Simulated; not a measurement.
## How far is this AlCu from the hull?

All numbers below come from an electronic-structure code, DFT PBE, scalar-relativistic, plane waves, PAW. All cells share a 420 eV cutoff and Γ-centred k meshes spaced at most about 0.3 Å⁻¹ (about 0.25 or finer for metals, 2π included). No spin polarisation.

The zero of energy is the elements' standard structures at the same level; no fitted shifts are applied.

These are static total energies at zero pressure.

The competitors are the elements and 6 reference phases of this chemical system (from databases or known types: Al2Cu, Al3Cu, Al3Cu2, Al4Cu9, AlCu, AlCu3), relaxed at the same level; other known phases may be missing.

The candidate was reached from: LiH type (Fm-3m).

```cif
data_structure
_symmetry_space_group_name_H-M 'P 1'
_symmetry_Int_Tables_number 1
_cell_length_a 3.5704
_cell_length_b 3.5704
_cell_length_c 3.5704
_cell_angle_alpha 60.000
_cell_angle_beta 60.000
_cell_angle_gamma 60.000
_cell_volume 32.18
loop_
_atom_site_label
_atom_site_type_symbol
_atom_site_fract_x
_atom_site_fract_y
_atom_site_fract_z
_atom_site_occupancy
Al1 Al 0.00000 0.00000 0.00000 1
Cu1 Cu 0.50000 0.50000 0.50000 1
```

Q: Where does it stand against these competitors?

A: Not the lowest form: another structure of the same formula lies lower. Its formation energy is 0.220 eV/atom. The lowest competing phase at this composition is this:

| phase | space group | source | share of atoms | ΔE_f (eV/atom) |
| --- | --- | --- | --- | --- |
| AlCu | P-1 (No. 2) | Materials Project | 1.0000 | -0.220 |

The candidate lies 0.44 eV/atom above this phase. The candidate matches no cell in the subsets of the Crystallography Open Database and the Materials Project at hand. The margin is far too high for a likely synthesis. The Crystallography Open Database lists this formula in another space group (No. 12). It has the rock salt type.
